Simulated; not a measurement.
How far is this Ga3B2Sb5 from the hull?

The calculation used an electronic-structure code, DFT PBE, scalar-relativistic, plane waves, PAW. Settings: cutoff 420 eV, Γ-centred meshes spaced at most about 0.3 Å⁻¹, and about 0.25 Å⁻¹ or finer for metals (2π included), Gaussian smearing. No spin polarisation.

Energies over the elements count from the elements' standard structures at the same level, with no fitted energy shifts.

Temperature and zero-point effects are left out. These runs have no spin–orbit coupling, which can matter for Sb.

The competitors are the elements and 3 reference phases of this chemical system (from databases or known types: Ga3Sb, GaSb, GaSb3), relaxed at the same level; other known phases may be missing.

The candidate was reached from: Ga and B ordered on zinc blende sites.

```cif
data_structure
_symmetry_space_group_name_H-M 'P 1'
_symmetry_Int_Tables_number 1
_cell_length_a 15.0897
_cell_length_b 15.0897
_cell_length_c 15.0897
_cell_angle_alpha 164.401
_cell_angle_beta 164.401
_cell_angle_gamma 22.130
_cell_volume 248.41
loop_
_atom_site_label
_atom_site_type_symbol
_atom_site_fract_x
_atom_site_fract_y
_atom_site_fract_z
_atom_site_occupancy
Ga1 Ga 0.61059 0.61059 0.00000 1
Ga2 Ga 0.38941 0.38941 0.00000 1
Ga3 Ga 0.00000 0.00000 0.00000 1
B1 B 0.20847 0.20847 0.00000 1
B2 B 0.79153 0.79153 0.00000 1
Sb1 Sb 0.25000 0.75000 0.50000 1
Sb2 Sb 0.83363 0.33363 0.50000 1
Sb3 Sb 0.44456 0.94456 0.50000 1
Sb4 Sb 0.05544 0.55544 0.50000 1
Sb5 Sb 0.66637 0.16637 0.50000 1
```

Q: Into what would it decompose?

A: Its formation energy is 0.178 eV/atom. The lowest competing mixture at this composition is this:

| phase | space group | source | share of atoms | ΔE_f (eV/atom) |
| --- | --- | --- | --- | --- |
| B | - | element | 0.2000 | 0.000 |
| Sb | - | element | 0.2000 | -0.0015 |
| GaSb | F-43m (No. 216) | COD | 0.6000 | -0.166 |

The lowest database cell of Sb (-0.0015) lies slightly below the reference, hence the non-zero entry.

The mixture lies at -0.100 eV/atom, and the candidate lies 0.28 eV/atom above it. The candidate matches no cell in the subsets of the Crystallography Open Database and the Materials Project at hand. A phase this far over the hull is unlikely to be made.
